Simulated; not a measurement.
PtS (P4_2/mmc), relaxed with HSE06 (plane waves, PAW): a = 3.509 Å, b = 3.509 Å, c = 6.057 Å, α = 90.00°, β = 90.00°, γ = 90.00°.

```
Item                  Value
--------------------  -----
gap (eV)               1.82
B₀ by P(V) fit (GPa)    137
```

Problem. The same phase is relaxed and computed with PBE in the same code. What are the cell and these values now?

Solution. a = 3.532 Å, b = 3.532 Å, c = 6.111 Å, α = 90.00°, β = 90.00°, γ = 90.00°.

gap (eV): 0.42
B₀ by P(V) fit (GPa): 123

Standing as an ambient phase not checked: PtS, P4_2/mmc (Pt on 2c, S on 2e). All cells were relaxed under the symmetry of their starts (and spin orders); stability against distortions was not tested throughout. Rows with no word on spin ran without spin polarisation. Spin–orbit coupling is left out wherever it is not named.

Potentials: the later of the program's two PAW sets.

The program is a plane-wave DFT code.
